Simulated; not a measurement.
GaAgSe2 (chalcopyrite, I-42d), LDA (plane waves, PAW), all energies at zero smearing, with the estimated change up to a 700 eV cutoff added, with one set of potentials and settings (totals compare only within such a set). Cell of 8 atoms (2 Ag, 2 Ga, 4 Se): -43866.466 eV.

```
element                reference phase  E (eV/atom)
-------  -----------------------------  -----------
Ag       P6_3/mmc, 4 atoms in the cell   -7458.1511
Ga           Cmce, 4 atoms in the cell   -3706.9815
Se         P3_121, 3 atoms in the cell   -5383.2604
```

Formation energy per atom, worked out: (-43866.466 − 2×(-7458.1511) − 2×(-3706.9815) − 4×(-5383.2604))/8 = -0.395 eV/atom (-38 kJ per mol of atoms), at 0 K, without zero-point energy or fitted corrections.

The cell was relaxed with LDA under the symmetry of its start. No spin polarisation was allowed. The references are the lowest solids computed at this level, not always the standard phases.

Potentials: the later of the program's two PAW sets.
